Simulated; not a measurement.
# Notes on ThPb$_{3}$

```yaml
crystal:
  lattice:
    - [4.90910, -0.06131, -0.06617]
    - [-0.06131, 4.77794, -0.03766]
    - [-0.06617, -0.03766, 4.79993]
  atoms:
    - { symbol: Pb, position: [0.97771, 0.49319, 0.47172] }
    - { symbol: Pb, position: [0.43535, 0.98144, 0.50572] }
    - { symbol: Pb, position: [0.45928, 0.49383, 0.03069] }
    - { symbol: Th, position: [0.05592, 0.03597, 0.00629] }
```

The numbers come from plane-wave PAW DFT: r2SCAN, no spin polarisation, 500 eV, 4×4×4 (shifted by 0.5, 0.5, 0 steps) k points, fermi-dirac occupations (width 0.1 eV). Nothing was relaxed.

- Formation energy: 0.01 eV an atom against the elements' usual phases (free molecules for gases, crystals otherwise, with no correction for O₂ or N₂), too near zero to call. Relaxing would lower it.
- At the Fermi level: It is a metal, with about 3.8 states/eV a cell as the mean within 0.25 eV of the Fermi level, mostly Pb p (45 %), Th d (23 %) and Th f (22 %).
- Forces: The largest is on Th4: 4.11 eV/Å, components (-3.47, -1.90, -1.08). It makes 157° with the line to a nearest neighbour, Pb3 at 2.91 Å, pointing away from it.
- Charges: Bader charges in e: Th +1.47, Pb -0.56 to -0.45. In the mean Th gives up most and Pb takes most.

Origin: a strained cell with displaced atoms, so it need not be a known compound. Caveats: the k mesh is coarse if the cell is a metal; atoms or cell far from equilibrium.

The run behind this (4 atoms in its input) took 62 s on 2 threads (processor not recorded). The program was a development build.
